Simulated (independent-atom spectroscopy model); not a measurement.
ZnH₄C₂O₆: electron backscattering and penetration

Material: ZnH₄C₂O₆, density 2.403 g/cm³ (from a DFT-relaxed cell). Monte Carlo simulation with 6000 electron tracks, free-atom Dirac elastic cross sections and the Joy-Luo stopping power; no straggling, secondaries or channelling.

Beam tilt 70° from the normal.

```csv
beam (keV),backscatter coefficient,mean exit energy / beam energy,depth holding 99 % of tracks (nm),median deposition depth (nm),radius holding 90 % of exits (nm)
10,0.47,0.75,890,210,680
30,0.47,0.77,6100,1500,4400
50,0.48,0.77,15000,3700,11000
```

Run: 1.2 s of CPU time on 1 thread of Intel(R) Xeon(R) Processor @ 2.60GHz (shared host), peak memory 0.87 GiB.
